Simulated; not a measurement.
**Property card for two-dimensional Hf$_{2}$CO$_{2}$**

Hf$_{2}$CO$_{2}$:
```
CELL_PARAMETERS angstrom
      3.27444     0.00000     0.00000
     -1.63722     2.83575     0.00000
      0.00000     0.00000    36.00000
ATOMIC_POSITIONS crystal
  O  0.33333 0.66667 0.43574
  Hf 0.66667 0.33333 0.46169
  C  0.00000 0.00000 0.50000
  Hf 0.33333 0.66667 0.53831
  O  0.66667 0.33333 0.56426
```
Free-standing layer in the xy plane with vacuum along z and no interaction between images.

Method: the unnamed program at the PBE level (PAW). Lattice and atoms are relaxed at this level; other levels are named.

Structure:

```
Property                                    Result
-------------------------------------  -----------
In-plane lattice                       a = 3.274 Å
Distance between the outermost nuclei       4.63 Å
```

Electronic structure:

```
Property                                                                                        Result
--------------------------------------------------------------------  --------------------------------
Band gap                                                                            0.99 eV (indirect)
Valence-band maximum                                                                              at Γ
Conduction-band minimum                                                                           at M
Ionisation potential (Kohn–Sham)                                                               5.34 eV
Electron affinity (Kohn–Sham)                                                                  4.35 eV
Electron effective mass, in the valley at M                             0.25 along x, 2.1 along y (mₑ)
Hole effective mass, in the valley at Γ                               band 1: 0.43 mₑ; band 2: 0.18 mₑ
Electron effective mass with spin–orbit coupling, in the valley at M    0.25 along x, 2.1 along y (mₑ)
Hole effective mass with spin–orbit coupling, in the valley at Γ                               0.25 mₑ
Gap with spin–orbit coupling                                                                   0.95 eV
```

Space group P-3m1 (M2XT2 MXene (fcc sites)-type). The layer was typed in or built on a layer type; whether it exists free-standing was not checked. Symmetry was held in the PBE relaxation; its stability against distortions is not shown here. No spin polarisation was allowed. Scalar-relativistic: spin–orbit coupling is off unless named, which matters more the heavier the elements.

Potentials: the earlier of the program's two PAW sets.
